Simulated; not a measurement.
## AuCu3-type EuRu₃

The computed numbers are results of PBE+U (U_eff = 6 eV on Eu 4f), scalar-relativistic (collinear spin) in a plane-wave PAW code at 420 eV, Γ-centred 4×4×4 mesh, 0.05 eV Gaussian smearing. The datasets are the program's generated set soft_2.

```yaml
crystal:
  lattice:
    - [4.08693, 0.00000, 0.00000]
    - [0.00000, 4.08693, 0.00000]
    - [0.00000, 0.00000, 4.08693]
  atoms:
    - { symbol: Eu, position: [0.00000, 0.00000, 0.00000] }
    - { symbol: Ru, position: [0.00000, 0.50000, 0.50000] }
    - { symbol: Ru, position: [0.50000, 0.50000, 0.00000] }
    - { symbol: Ru, position: [0.50000, 0.00000, 0.50000] }
```

The structure was built from a prototype; whether the compound forms in it isn't claimed.

Starting moments: Eu 7.2 μB on each such atom, all parallel.

Two runs on this cell, alike but for how the open shells were started and searched, both converged. The ends of their outputs, energies left out:

Run A:

```
Magnetization: 4.8056 μB (34.9028 up, 30.0972 down)
Absolute magnetization: 7.7549 μB (∫|ρ↑−ρ↓|, with the PAW one-centre terms)
Per-site moments (μB) at R_I (Å): [(6.13867, 1.19208), (-0.48895, 1.19208), (-0.48895, 1.19208), (-0.46710, 1.19208)]
Entropy (-TS):   -0.005141 eV (-1.285 meV/atom)
Fermi energy:    19.123418 eV
--- Stress (GPa, compression-positive) ---
       -1.524046       0.000000       0.000000
        0.000000      -1.605476       0.000000
        0.000000       0.000000      -1.524046
  P = ⅓ Tr σ = -1.5512 GPa (-15.512 kbar)
--- Löwdin populations: 4 sites ---
  site symbol       q [e]    m [muB]
     0     Eu     17.4623     6.3139
     1     Ru     15.7838    -0.5213
     2     Ru     15.7838    -0.5213
     3     Ru     15.7852    -0.4918
--- Occupation matrices: 1 shell (run DFT+U table (all-electron-ortho-atomic); ε = 6.94e-3) ---
  Eu0 f_4F up     Tr n = 6.1327  λ = 0.161 0.992 0.992 0.996 0.996 0.997 0.997  [yz2 0.63 (T2u 1.00) T2u(1.00) | 6× z3 0.17 (T1u 0.50) T1u(0.50)]
  Eu0 f_4F dn     Tr n = 0.0651  λ = 0.007 0.007 0.007 0.010 0.011 0.011 0.013  [7× z3 0.14 (T1u 0.43) T1u(0.43)]
```

Run B:

```
Magnetization: 4.6652 μB (34.8326 up, 30.1674 down)
Absolute magnetization: 8.8874 μB (∫|ρ↑−ρ↓|, with the PAW one-centre terms)
Per-site moments (μB) at R_I (Å): [(6.60230, 1.19208), (-0.68366, 1.19208), (-0.68366, 1.19208), (-0.68366, 1.19208)]
Entropy (-TS):   -0.007537 eV (-1.884 meV/atom)
Fermi energy:    18.937953 eV
--- Stress (GPa, compression-positive) ---
        0.321902       0.000000       0.000000
        0.000000       0.321902       0.000000
        0.000000       0.000000       0.321902
  P = ⅓ Tr σ = 0.3219 GPa (3.219 kbar)
--- Löwdin populations: 4 sites ---
  site symbol       q [e]    m [muB]
     0     Eu     17.5986     6.8865
     1     Ru     15.7478    -0.7390
     2     Ru     15.7478    -0.7390
     3     Ru     15.7478    -0.7390
--- Occupation matrices: 1 shell (run DFT+U table (all-electron-ortho-atomic); ε = 1.48e-3) ---
  Eu0 f_4F up     Tr n = 6.7030  λ = 0.921 0.921 0.921 0.985 0.985 0.985 0.985  [3× z(x2-y2) 0.33 (T2u 1.00) T2u(1.00) | 4× z3 0.25 (T1u 0.75) T1u(0.75)]
  Eu0 f_4F dn     Tr n = 0.0419  λ = 0.005 0.005 0.005 0.007 0.007 0.007 0.007  [3× z3 0.33 (T1u 1.00) T1u(1.00) | 4× z(x2-y2) 0.25 (T2u 0.75) T2u(0.75)]
```

Question: Which run ended in a state above the other, and by how much?

Answer: Run B, by 6.4 meV/atom. The Hubbard penalty (U/2) Σ λ(1 − λ), summed over the shells' natural occupations, is 0.96 eV in it and 0.69 eV in the other, beside a total difference of 0.03 eV a cell: the penalty alone would part them further, and bonding wins part of it back.

Question: How was each started, and what does that suggest?

Answer: The higher one: from atoms, symmetry kept, no search for lower states. The lower one: from atoms, default search. That state was reached by 2 of 4 converged starts: from atoms, default search; from atoms, wider search. Convergence alone doesn't show that the lowest state was found, so several starts are run and the lowest energy is kept. Here keeping the full symmetry without a search trapped the shell.

λ are the eigenvalues of the shell's occupation matrix; the brackets give the leading real orbital and the representation of each set, with weights.

Spin–orbit coupling, which matters for such heavy elements, is left out. The program flagged the order of the open shells as in doubt. The order of the orbitals lowers the symmetry, along an axis that is one of several equivalent ones. Site moments are of spin, integrated over atomic spheres. The k-mesh is coarse, so small energy differences aren't converged.

The pressure of the lower state is -1.6 GPa, since the cell was relaxed in another state.

Time and hardware: 5 of the runs behind this (inputs of 4 atoms) took 4.4 s to 2.3 min of wall time each (median 48 s), on 2 threads of Arm Neoverse V1. Launch command: `dft run input.yaml --threads 2 --pin off --max-ram 2662MiB --backend cpu --events-out ev --progress --plain --runs-dir out`. The hosts were shared with other jobs. The program was a development build.
